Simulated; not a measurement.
Relaxed VN (rock salt):

```xyz
2
Lattice="0.0000 2.0524 2.0524 2.0524 0.0000 2.0524 2.0524 2.0524 0.0000" Properties=species:S:1:pos:R:3 pbc="T T T"
N      0.0000     0.0000     0.0000
V      2.0524     2.0524     2.0524
```

In each cell atom 2 (V, nearest neighbour N at 2.052 Å; its periodic images, 2.9 Å or more away, move with it) moves by s·(0.000, -1.000, 0.000) (towards the nearest neighbour), the rest being held.

All values below come from r2SCAN (plane waves to 500 eV, PAW, scalar-relativistic). k mesh 16×16×16 (Γ-centred), Fermi-Dirac smearing 0.05 eV. The energy includes the smearing's −TS. Stress and pressure are positive under compression. Left out: 2 of 11 points, with atoms too close for the PAW data. With partly filled bands, energies and forces of such displacements shift with the k mesh and the smearing. F∥ is the force on the atom along that direction. On this mesh the relaxed cell isn't quite at rest: it carries a pressure of -0.8 GPa (compression positive) at the zero of the scan. Relaxed VN ends ferromagnetic. The PAW data are the program's earlier set. VN was relaxed with its symmetry unable to fall. The magnetic order is the one the run started from; other orders were not tried. The zero of ΔE is the undisplaced structure.

```json
[
 {"s (Å)": "-0.328", "ΔE (meV/cell)": "467", "F∥ (eV/Å)": "3.776", "P (GPa)": "19.2"},
 {"s (Å)": "-0.246", "ΔE (meV/cell)": "229", "F∥ (eV/Å)": "2.195", "P (GPa)": "10.1"},
 {"s (Å)": "-0.164", "ΔE (meV/cell)": "90", "F∥ (eV/Å)": "1.229", "P (GPa)": "3.9"},
 {"s (Å)": "-0.082", "ΔE (meV/cell)": "20", "F∥ (eV/Å)": "0.513", "P (GPa)": "0.4"},
 {"s (Å)": "0.000", "ΔE (meV/cell)": "0", "F∥ (eV/Å)": "0.000", "P (GPa)": "-0.8"},
 {"s (Å)": "0.082", "ΔE (meV/cell)": "20", "F∥ (eV/Å)": "-0.513", "P (GPa)": "0.4"},
 {"s (Å)": "0.164", "ΔE (meV/cell)": "90", "F∥ (eV/Å)": "-1.229", "P (GPa)": "3.9"},
 {"s (Å)": "0.246", "ΔE (meV/cell)": "229", "F∥ (eV/Å)": "-2.195", "P (GPa)": "10.1"},
 {"s (Å)": "0.328", "ΔE (meV/cell)": "467", "F∥ (eV/Å)": "-3.776", "P (GPa)": "19.2"}
]
```

Read from the data:

| Item | Value |
|---|---|
| Energy at s = 0.328 Å | 467 meV/cell |
| Force along the line at s = -0.328 Å | 3.78 eV/Å |
| Symmetry of the curve | even: the same for both signs |
| Shape of the curve | a single well with its minimum at or next to zero displacement |
| Force constant k = d²E/ds² at s = 0 (finite differences) | 5.85 eV/Å² |
| Harmonic estimate at the end of the scan | ½ks² = 315 meV/cell against the computed 467 meV/cell, so the well is stiffer than harmonic there |
| Zone-centre optical wavenumber from k | 380 cm⁻¹ |

(For displaced atoms, the force is minus the slope of the energy, and its curvature is a force constant, which sets phonon frequencies.)
